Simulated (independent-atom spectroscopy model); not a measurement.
Calculated for a thin film: kinematic factor at the mean atomic weight, Rutherford cross section in the laboratory frame with L'Ecuyer screening, area = atoms × cross section. Energy loss, isotope splitting and nuclear resonances are left out, resolution is ideal, and atoms about as light as the ion give no peak. Conditions: 2 MeV ⁴He ions, scattering angle 160°.

Problem. Which composition gives this spectrum?

| energy (keV) | relative intensity |
| --- | --- |
| 742 | 3.4 |
| 1566 | 18.9 |
| 1675 | 21.7 |
| 1796 | 26.9 |
| 1856 | 100.0 |

In this model the signal per atom, relative to the largest, is 0.00858 for the peak at 742, 0.126 for the peak at 1566, 0.217 for the peak at 1675, 0.538 for the peak at 1796, 1.00 for the peak at 1856.

A. Sr₂Nd₃Cu₃PbO₇
B. Sr₂Nd₂Cu₄Pb₃O₇
C. Sr₂Nd₂Cu₅PbO₈
D. Sr₂NdCu₃Pb₂O₈

Solution. D. Assignments: 742 O, 1566 Cu, 1675 Sr, 1796 Nd, 1856 Pb. Intensity over signal per atom gives O 3.4/0.00858 ≈ 400, Cu 18.9/0.126 ≈ 150, Sr 21.7/0.217 ≈ 100, Nd 26.9/0.538 ≈ 50, Pb 100.0/1.00 ≈ 100, in the ratio 8 : 3 : 2 : 1 : 2.
